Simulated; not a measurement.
Input:

Ti$_{3}$AlB:
```
CELL_PARAMETERS angstrom
      4.25681     0.00000     0.00000
      0.00000     4.25681     0.00000
      0.00000     0.00000     4.25681
ATOMIC_POSITIONS crystal
  Al 0.00000 0.00000 0.00000
  Ti 0.00000 0.50000 0.50000
  Ti 0.50000 0.00000 0.50000
  Ti 0.50000 0.50000 0.00000
  B  0.50000 0.50000 0.50000
```

This is the r²SCAN-relaxed structure.

All from the unnamed program at the r²SCAN level (PAW), unless another level is named. Estimate the electronic character.

metallic (no gap).

What about the density of states at the Fermi level?

0.57 states/eV per atom (mean over ±0.08 eV).

Predict the formation energy from the elements (no fitted shifts).

-0.44 eV/atom.

Space group Pm-3m (anti-perovskite). The start of the workflow was typed in or built on a structure type; neither database checked (COD, Materials Project) lists it. Whether it is the stable phase at ambient conditions was not checked. The r²SCAN relaxation kept the symmetry of its start; its stability against distortions is not shown here. No spin polarisation was allowed. The references are the lowest solids computed at this level, not always the standard phases.

Potentials: the earlier of the program's two PAW sets. The files were generated under PBE; for other functionals the program regenerates the frozen cores, and for LDA and PBEsol the local potential too.
